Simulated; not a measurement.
**Question.** Each is relaxed and computed with DFT-PBE with PAW potentials. Which is the only metal?
(A) GaSb, P6_422 (Ga on 3c, Sb on 3d)
(B) Ga2O3, Pnma (Pearson symbol oP20)
(C) GaN, Pnma (Ga on 4c, N on 4c)
(D) Sb2Se3, La2O3 or Ni2Al3 type

**Answer.** A, GaSb, P6_422 (Ga on 3c, Sb on 3d). GaSb: metal; GaN: gap 1.61 eV (direct); Ga2O3: gap 1.79 eV (indirect); Sb2Se3: gap 0.40 eV (indirect). Constructed cells (a structure type filled with these elements, in neither database checked): GaSb, P6_422 (Ga on 3c, Sb on 3d); Ga2O3, Pnma (Pearson symbol oP20); Sb2Se3, La2O3 or Ni2Al3 type. Typed or built starts, not in the databases checked: GaN, Pnma (Ga on 4c, N on 4c). Not the usual ambient phase: GaSb, P6_422 (Ga on 3c, Sb on 3d); GaN, Pnma (Ga on 4c, N on 4c); Ga2O3, Pnma (Pearson symbol oP20); Sb2Se3, La2O3 or Ni2Al3 type. Weakly bound layers, chains or molecules computed without a dispersion correction, so cells and soft constants are ill determined: Ga2O3, Pnma (Pearson symbol oP20); Sb2Se3, La2O3 or Ni2Al3 type. All cells were relaxed under the symmetry of their starts (and spin orders); stability against distortions was not tested throughout. Spin–orbit coupling is left out wherever it is not named.

Potentials: the later of the program's two PAW sets.
